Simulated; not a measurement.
A starting guess for TePt:

```yaml
crystal:
  lattice:
    - [1.72394, -5.24198, 0.00000]
    - [1.72394, 5.24198, 0.00000]
    - [0.00000, 0.00000, 4.32673]
  atoms:
    - { symbol: Te, position: [0.63900, 0.36100, 0.25000] }
    - { symbol: Pt, position: [0.91800, 0.08200, 0.25000] }
    - { symbol: Te, position: [0.36100, 0.63900, 0.75000] }
    - { symbol: Pt, position: [0.08200, 0.91800, 0.75000] }
```

### Question
What pressure and largest force component does the unnamed program at the r²SCAN level (PAW) find here?

### Answer
8.5 GPa and 1.05 eV/Å.

### Question
Cell and atoms are relaxed under the start's symmetry. What changes?

### Answer
The volume grows by 6.5 % and the energy changes by -174 meV/atom; space group Cmcm. Structure at the end of this first relaxation, on a coarse k-mesh:
```yaml
crystal:
  lattice:
    - [1.98704, -5.37769, 0.00000]
    - [1.98704, 5.37769, 0.00000]
    - [0.00000, 0.00000, 3.89712]
  atoms:
    - { symbol: Te, position: [0.64385, 0.35615, 0.25000] }
    - { symbol: Pt, position: [0.89237, 0.10763, 0.25000] }
    - { symbol: Te, position: [0.35615, 0.64385, 0.75000] }
    - { symbol: Pt, position: [0.10763, 0.89237, 0.75000] }
```

The start of the workflow was typed in or built on a structure type; neither database checked (COD, Materials Project) lists it. COD files the formula under space group No. 166, 194. Whether it is the stable phase at ambient conditions was not checked. Symmetry was held in the r²SCAN relaxation; whether a distortion lowers the energy is not shown. The run is not spin-polarised. Spin–orbit coupling is left out wherever it is not named.

Potentials: the later of the program's two PAW sets.
